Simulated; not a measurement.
N:
Space group P4₂/mnm (No. 136); a = b = 4.089 Å, c = 5.339 Å, α = β = γ = 90.00°

```
atom  site  symmetry       x       y       z
----  ----  --------  ------  ------  ------
N       4f      m.2m  0.0953  0.0953  0.0000
```

This is the PBE+D3(BJ)-relaxed structure.

**Question.** All from DFT-PBE+D3(BJ) with PAW potentials, unless another level is named. Give the band gap.

**Answer.** 6.98 eV (indirect).

**Question.** Predict the smallest direct gap on the standard path.

**Answer.** 7.17 eV.

**Question.** And the valence-band maximum?

**Answer.** at A.

**Question.** What about the conduction-band minimum?

**Answer.** at Γ.

Space group P4_2/mnm. The first step of the workflow began from a Materials Project structure, measured or hypothetical; the Crystallography Open Database copy checked does not list it. It is not the usual solid phase (space group No. 205). The cell was relaxed with PBE+D3(BJ) under the symmetry of its start; whether a distortion lowers the energy is not shown. The substance is a gas or liquid at ambient conditions.

Potentials: the later of the program's two PAW sets.
